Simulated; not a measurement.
Li$_{6}$SI$_{2}$O in space group Fm-3m (No. 225; Li on 24e, I on 8c, S on 4a, O on 4b) under volume change, DFT-r²SCAN with PAW potentials, atoms relaxed at each volume in a fixed cubic cell.

| V (Å³/atom) | E − E(relaxed) (meV/atom) | P (GPa) | gap on the k-mesh (eV) |
|---|---|---|---|
| 15.633 | (withheld) | (withheld) | (withheld) |
| 16.148 | (withheld) | (withheld) | (withheld) |
| 16.664 | 1.9 | 1.21 | 4.22 |
| 17.179 | 0.0 | 0.00 | 4.21 |
| 17.694 | 1.7 | -1.03 | 4.20 |
| 18.210 | 6.5 | -1.92 | 4.18 |
| 18.725 | 13.9 | -2.67 | 4.13 |

**Question.** What belongs in the gaps?

**Answer.** 
- 15.633, E − E(relaxed) (meV/atom): 18.9
- 15.633, P (GPa): 4.24
- 15.633, gap on the k-mesh (eV): 4.24
- 16.148, E − E(relaxed) (meV/atom): 8.0
- 16.148, P (GPa): 2.61
- 16.148, gap on the k-mesh (eV): 4.23

**Question.** What does a third-order Birch–Murnaghan fit give for V₀, B₀ and B′?

**Answer.** V₀ = 17.18 Å³/atom, B₀ = 37.1 GPa, B′ = 4.1.

The start of the workflow was typed in or built on a structure type; neither database checked (COD, Materials Project) lists it. Its standing as an ambient phase is unchecked. The r²SCAN relaxation kept the symmetry of its start; its stability against distortions is not shown here. The volume moved by 21 % from the start of the relaxation. Spin–orbit coupling is left out wherever it is not named.

Potentials: the later of the program's two PAW sets.
